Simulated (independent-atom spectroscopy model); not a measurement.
**Angle-resolved photoemission from 1.7 nm La on Si**

Model calculation of the angle-resolved photoelectron peak ratio of a uniform film on a substrate, with effective attenuation lengths from TPP-2M inelastic mean free paths (nominal band gaps) corrected for elastic scattering by the single-scattering albedo, Dirac-Hartree-Slater cross sections, magic-angle geometry in the dipole approximation. Angles are from the surface normal. Film La (5.55 g/cm³) on Si (2.33 g/cm³), photon energy 1486.7 eV, peaks La 3d5/2 (film) and Si 2s (substrate).

Attenuation lengths: 1.23 nm for the film peak in the film, 2.19 nm for the substrate peak in the film and 2.75 nm in the substrate.

The ratio is R = R∞·[1 − exp(−d/(L_f cos θ))]/exp(−d/(L_s cos θ)), with L_f and L_s the first two lengths and R∞ = 6.177 the ratio of the bulk signals, which holds the third.

```csv
emission angle (°),film/substrate ratio
0,10.0
10,10.2
20,10.9
30,12.1
40,14.2
45,15.9
50,18.2
55,21.7
```
